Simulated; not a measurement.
CsICl2 (space group R-3m)

```
CELL_PARAMETERS angstrom
      3.10801     1.79441     4.10996
     -3.10801     1.79441     4.10996
      0.00000    -3.58882     4.10996
ATOMIC_POSITIONS crystal
  Cs 0.00000 0.00000 0.00000
  I  0.50000 0.50000 0.50000
  Cl 0.70618 0.70618 0.70618
  Cl 0.29382 0.29382 0.29382
```

E(V) scan at fixed shape, V₀ the volume above. The atoms relax within the cell's symmetry.

These are PBEsol (plane waves to 420 eV, PAW, scalar-relativistic) values and carry that method's errors. k mesh 7×7×7 (Γ-centred), Fermi-Dirac smearing 0.05 eV. The energy includes the smearing's −TS. CsICl2 was relaxed with its symmetry unable to fall. Spin-orbit coupling is left out, though I is heavy. ΔE is measured from the relaxed starting cell.

**Question.** Predict the ΔE (meV/atom) at V/V₀ = 0.900, 0.917, 0.933, 0.967, 0.983, 1.017, 1.050, 1.067.

**Answer.** 
```
V/V₀   ΔE (meV/atom)
-----  -------------
0.900           16.6
0.917           11.0
0.933            6.7
0.967            1.5
0.983            0.4
1.017            0.3
1.050            2.8
1.067            4.7
```

(A scan under strain: stresses follow from slopes of the energy per volume, elastic moduli from its curvatures.)
